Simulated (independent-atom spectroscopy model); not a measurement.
# X-ray reflectivity of BN / SrTiO₃

Simulated: specular X-ray reflectivity by Parratt recursion with Névot-Croce roughness and Henke factors; no beam divergence or background; θ is the grazing angle of incidence, not 2θ. Photon energy 8047.8 eV; layers from the top.

```tsv
layer	density (g/cm³)	thickness (nm)	roughness of its top (nm)
BN	1.92	3.31	0.52
SrTiO₃	5.12	substrate	0.83
```

```
θ (°)  log₁₀ R
  0.1    -0.01
 0.15    -0.01
  0.2    -0.02
 0.25    -0.04
  0.3    -0.12
 0.35    -0.95
  0.4    -1.52
 0.45    -1.97
  0.5    -2.38
 0.55    -2.80
  0.6    -3.24
 0.65    -3.72
  0.7    -4.17
 0.75    -4.33
  0.8    -4.22
 0.85    -4.09
  0.9    -4.01
 0.95    -3.97
    1    -3.97
 1.05    -4.00
  1.1    -4.04
 1.15    -4.10
  1.2    -4.17
 1.25    -4.26
  1.3    -4.36
 1.35    -4.47
  1.4    -4.59
 1.45    -4.72
  1.5    -4.87
 1.55    -5.02
  1.6    -5.18
 1.65    -5.36
  1.7    -5.54
 1.75    -5.72
  1.8    -5.91
 1.85    -6.09
  1.9    -6.25
 1.95    -6.37
    2    -6.46
 2.05    -6.53
  2.1    -6.57
 2.15    -6.61
  2.2    -6.65
 2.25    -6.69
  2.3    -6.74
 2.35    -6.80
  2.4    -6.87
 2.45    -6.94
  2.5    -7.03
 2.55    -7.11
  2.6    -7.21
 2.65    -7.31
  2.7    -7.41
 2.75    -7.51
  2.8    -7.62
 2.85    -7.73
  2.9    -7.84
 2.95    -7.95
    3    -8.05
 3.05    -8.16
```

The reflectivity stays below one half from 0.35° on. Away from its ends the grid shows 1 minimum deeper than 0.02 in log₁₀ R, and log₁₀ R is -8.2 at 3.05°.
